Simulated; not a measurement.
Consider the following.

FeCl$_{2}$:
```cif
data_Cl2Fe
_chemical_formula_sum 'Fe1 Cl2'
_space_group_name_H-M_alt 'P 1'
_space_group_IT_number 1
_cell_length_a 6.08669
_cell_length_b 6.08669
_cell_length_c 6.08669
_cell_angle_alpha 32.144
_cell_angle_beta 32.144
_cell_angle_gamma 32.144
loop_
_space_group_symop_operation_xyz
  'x, y, z'
loop_
_atom_site_label
_atom_site_type_symbol
_atom_site_fract_x
_atom_site_fract_y
_atom_site_fract_z
_atom_site_occupancy
Fe1 Fe 0.00000 0.00000 0.00000 1
Cl1 Cl 0.25294 0.25294 0.25294 1
Cl2 Cl 0.74706 0.74706 0.74706 1
```
The run is spin-polarised, in the one order tried: ferromagnetic.

This is the LDA-relaxed structure.

Problem. All from plane-wave PAW LDA, unless another level is named. Estimate the Bader charges.

Solution. Fe +1.13, Cl -0.57 e.

Space group R-3m. The workflow started from an entry of the Crystallography Open Database (COD). Its standing as an ambient phase is unchecked. Symmetry was held in the LDA relaxation; whether a distortion lowers the energy is not shown. Spin order of the final state: ferromagnetic, the only order run, not a proven ground state. The cell computed holds one magnetic atom, so no antiferromagnetic order was within reach. No Hubbard U is applied. A crystal of weakly bound layers computed without a dispersion correction: the cell and the soft elastic constants depend strongly on that.

Potentials: the later of the program's two PAW sets.
